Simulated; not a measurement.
Fe₃Pt:
```xyz
4
Lattice="3.6669 0.0000 0.0000 0.0000 3.6669 0.0000 0.0000 0.0000 3.6669" Properties=species:S:1:pos:R:3 pbc="T T T"
Fe     0.0000     1.8335     1.8335
Fe     1.8335     0.0000     1.8335
Fe     1.8335     1.8335     0.0000
Pt     0.0000     0.0000     0.0000
```
The run started spin-polarised and ended ferromagnetic.

Relaxed with PBEsol.

Which orbitals make up the states near the Fermi level at the PBEsol level (PAW)?

Within 0.5 eV of the Fermi level: Fe 3d 80 %, Pt 5d 13 %. Projections are on Löwdin-orthogonalised atomic valence shells; empty p or d shells of many metals are not among them.

Tabulate the density of states.

States/eV per cell of 4 atoms, in 0.25 eV bins, energy from the Fermi level.

```
E (eV)  total  Fe 3d  Pt 5d  Fe 4s
------  -----  -----  -----  -----
-7.85    0.40   0.01   0.01   0.23
-7.60    0.47   0.01   0.02   0.26
-7.35    0.57   0.02   0.03   0.29
-7.10    0.69   0.04   0.05   0.33
-6.85    0.75   0.06   0.07   0.33
-6.60    0.75   0.07   0.09   0.31
-6.35    0.93   0.17   0.19   0.29
-6.10    1.60   0.43   0.58   0.34
-5.85    2.55   0.66   1.01   0.66
-5.60    4.28   1.09   2.10   0.78
-5.35    4.21   1.11   2.11   0.77
-5.10    4.65   1.37   2.58   0.50
-4.85    5.09   1.82   2.89   0.24
-4.60    4.85   1.82   2.53   0.23
-4.35    6.25   2.02   3.75   0.19
-4.10    5.67   1.68   3.57   0.21
-3.85    3.06   0.89   1.83   0.19
-3.60    2.47   1.05   1.13   0.18
-3.35    3.71   2.72   0.69   0.16
-3.10    5.38   3.88   0.90   0.31
-2.85    6.47   4.52   1.17   0.42
-2.60    6.48   5.15   0.85   0.26
-2.35    4.58   3.66   0.57   0.20
-2.10    4.46   3.55   0.52   0.21
-1.85    5.74   4.50   0.73   0.28
-1.60    6.97   5.59   0.72   0.32
-1.35    7.35   6.05   0.69   0.25
-1.10    6.66   5.38   0.68   0.21
-0.85    6.57   5.21   0.75   0.21
-0.60    8.13   6.72   0.93   0.16
-0.35    8.25   6.70   1.17   0.16
-0.10    5.31   4.25   0.69   0.17
0.15     3.89   3.06   0.50   0.16
0.40     3.22   2.55   0.29   0.20
0.65     2.65   2.08   0.20   0.20
0.90     4.18   3.42   0.28   0.27
1.15     4.11   3.53   0.18   0.21
1.40     4.08   3.44   0.27   0.16
1.65     4.45   3.67   0.38   0.16
1.90     6.22   5.14   0.61   0.17
2.15     4.63   3.84   0.31   0.19
2.40     1.76   1.05   0.13   0.23
2.65     1.47   0.69   0.11   0.26
2.90     1.38   0.59   0.10   0.28
3.15     1.27   0.48   0.08   0.27
3.40     1.12   0.37   0.06   0.24
3.65     1.13   0.34   0.06   0.25
3.90     1.13   0.31   0.06   0.25
4.15     1.03   0.25   0.05   0.23
4.40     0.97   0.21   0.04   0.21
4.65     0.93   0.18   0.03   0.20
```

Space group Pm-3m (Cu3Au type). The workflow started from a Materials Project entry (that database holds measured and hypothetical structures alike); the Crystallography Open Database files this formula in space group No. 221, but the cells were not matched. Whether it is the stable phase at ambient conditions was not checked. Symmetry was held in the PBEsol relaxation; its stability against distortions is not shown here. The final state is ferromagnetic, chosen from 4 collinear starts compared on coarse meshes (ties went to the first, and starts can fall back to one state), not a proven ground state. Scalar-relativistic: spin–orbit coupling is off unless named, which matters more the heavier the elements.

Potentials: the later of the program's two PAW sets.
